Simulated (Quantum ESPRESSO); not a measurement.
## Zr3TiO8 (changed cell): field gradients at the nuclei

```
CELL_PARAMETERS angstrom
      5.04985     0.00000     0.00000
      0.00000     5.04985     0.00000
      0.00000     0.00000     5.04985
ATOMIC_POSITIONS crystal
  Ti 0.00000 0.00000 0.00000
  O  0.24579 0.75421 0.75421
  O  0.24579 0.24579 0.75421
  Zr 0.00000 0.50000 0.50000
  O  0.24579 0.24579 0.24579
  O  0.24579 0.75421 0.24579
  Zr 0.50000 0.00000 0.50000
  O  0.75421 0.75421 0.24579
  O  0.75421 0.24579 0.24579
  Zr 0.50000 0.50000 0.00000
  O  0.75421 0.24579 0.75421
  O  0.75421 0.75421 0.75421
```
The cell was made here from a computed Materials Project entry: one of 4 Zr replaced by Ti, cell and atoms relaxed (PBE without dispersion, pw.x of a modified build of Quantum ESPRESSO, symmetry kept). The parent is ZrO2 in Fm-3m. The swapped cell is a model, not a known phase. Stability against distortions was not tested. The run has no spin polarisation.

Convention: |Vzz| is the largest principal value, η_Q = (Vxx − Vyy)/Vzz, |C_Q| = |eQVzz/h|. Cores are frozen. Against all-electron runs on small test molecules, this scheme's |Vzz| missed by −2 to +6 % on O. Zr had no test against all-electron runs.

Quadrupole moments taken as inputs (sizes, barn, from the tables of PySCF and pymatgen): ⁴⁷Ti 0.302, ¹⁷O 0.0256, ⁹¹Zr 0.176.

**Question.** What do the calculations give at each independent site (field gradients by the PAW reconstruction of the field gradient on a scalar-relativistic PBE ground state (Quantum ESPRESSO, JTH datasets), 22.5 Ha, k-mesh 5×5×5 through Γ)?

**Answer.** 
| site | site symmetry | Vzz (10²¹ V/m²) | η_Q | ∣C_Q∣ (MHz) |
|---|---|---|---|---|
| Ti (atom 1) | m-3m | 0 | – | 0 (⁴⁷Ti) |
| O (atoms 2, 3, 5, 6, 8, 9, …) | 3m | 2.62 | 0.00 | 1.62 (¹⁷O) |
| Zr (atoms 4, 7, 10) | 4/mmm | 2.03 | 0.00 | 8.64 (⁹¹Zr) |
